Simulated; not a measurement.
Ga2S3 in space group Imm2 (No. 44; Ga on 4d, S on 4d, S on 2a) under volume change, plane-wave PAW r²SCAN, shape and atoms relaxed at each volume.

| V (Å³/atom) | E − E(relaxed) (meV/atom) | P (GPa) | gap on the k-mesh (eV) |
|---|---|---|---|
| 19.956 | ? | ? | ? |
| 20.614 | 10.2 | 2.67 | 2.09 |
| 21.272 | 2.4 | 1.19 | 2.02 |
| 21.930 | 0.0 | 0.00 | 1.96 |
| 22.587 | 2.1 | -0.96 | 1.90 |
| 23.245 | ? | ? | ? |
| 23.903 | 16.3 | -2.40 | 1.78 |

### Question
Complete the blanks.

### Answer

- 23.245, E − E(relaxed) (meV/atom): 7.7
- 23.245, P (GPa): -1.75
- 23.245, gap on the k-mesh (eV): 1.84
- 19.956, E − E(relaxed) (meV/atom): 24.8
- 19.956, P (GPa): 4.49
- 19.956, gap on the k-mesh (eV): 2.17

### Question
What does a third-order Birch–Murnaghan fit give for V₀, B₀ and B′?

### Answer
V₀ = 21.93 Å³/atom, B₀ = 35.9 GPa, B′ = 6.0.

### Question
How does the gap respond to pressure near equilibrium?

### Answer
dE_g/d ln V ≈ -2.2 eV, so dE_g/dP = −(dE_g/d ln V)/B₀ ≈ 60 meV/GPa (for the gap sampled on this mesh).

The first step of the workflow began from a Materials Project structure, measured or hypothetical; the Crystallography Open Database copy checked does not list it. COD files the formula under space group No. 9. Its standing as an ambient phase is unchecked. Symmetry was held in the r²SCAN relaxation; its stability against distortions is not shown here. Spin–orbit coupling is left out wherever it is not named.

Potentials: the later of the program's two PAW sets.
